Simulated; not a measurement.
Sc₂C:
```
CELL_PARAMETERS angstrom
      3.28698     0.00000     0.00000
     -1.64349     2.84661     0.00000
      0.00000     0.00000     5.62554
ATOMIC_POSITIONS crystal
  Sc 0.66667 0.33333 0.71720
  Sc 0.33333 0.66667 0.28280
  C  0.00000 0.00000 0.50000
```

Relaxed with PBEsol. Special points in fractions of this cell's reciprocal vectors: Γ (0.000, 0.000, 0.000); M (0.500, 0.000, 0.000); K (0.333, 0.333, 0.000); A (0.000, 0.000, 0.500); L (0.500, 0.000, 0.500); H (0.333, 0.333, 0.500).

Q: List the band energies nearest the Fermi level at these points for PBEsol (plane waves, PAW).

A: In eV from the Fermi level; about four levels below and three above (degenerate sets whole), none deeper than 8.9 eV; points with the same levels are listed once.

```tsv
k	below	above
Γ	-3.82 -2.20 -1.37 -1.37	1.80 1.97 1.97
M	-1.86 -1.45 -0.52 -0.04	0.64 3.72 3.79
K	-8.78 -2.72 -2.72 -1.70	0.04 0.32 0.32
A	-4.58 -1.41 -1.41 -0.93	1.13 1.78 1.78
L	-3.65 -1.98 -1.38 -0.23	0.17 0.50 3.19
H	-8.77 -2.76 -2.76 -1.92	0.55 0.55 1.12
```

Space group P-3m1. The first step of the workflow began from a Materials Project structure, measured or hypothetical; the Crystallography Open Database copy checked does not list it. Whether it is the stable phase at ambient conditions was not checked. The PBEsol relaxation kept the symmetry of its start. The computed shear constant C44 is slightly negative (-1.9 GPa), but in metals such small values depend on k-mesh and smearing, so mechanical stability is left open. No spin polarisation was allowed.

Potentials: the later of the program's two PAW sets.
